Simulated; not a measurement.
Consider the following.

GeTe:
```yaml
crystal:
  lattice:
    - [2.08877, 1.20595, 3.66979]
    - [-2.08877, 1.20595, 3.66979]
    - [0.00000, -2.41190, 3.66979]
  atoms:
    - { symbol: Ge, position: [0.23195, 0.23195, 0.23195] }
    - { symbol: Te, position: [0.76805, 0.76805, 0.76805] }
```

This is the HSE06-relaxed structure. Cartesian axes are those of the cell as given.

All from HSE06 (plane waves, PAW), unless another level is named. Give the band gap.

0.75 eV (indirect).

Next, the smallest direct gap on the standard path?

1.06 eV.

Give the conduction-band minimum.

at L (3 equivalent valleys).

What about the valence-band maximum?

off the standard path, at k = (0.211, 0.211, 0.372).

Space group R3m. Symmetry was held in the HSE06 relaxation. The hybrid was solved on a coarse mesh, the path and, where they were found, the r²SCAN edge points; its band edges are the extreme levels among these. Spin–orbit coupling is left out wherever it is not named.

Potentials: the later of the program's two PAW sets.
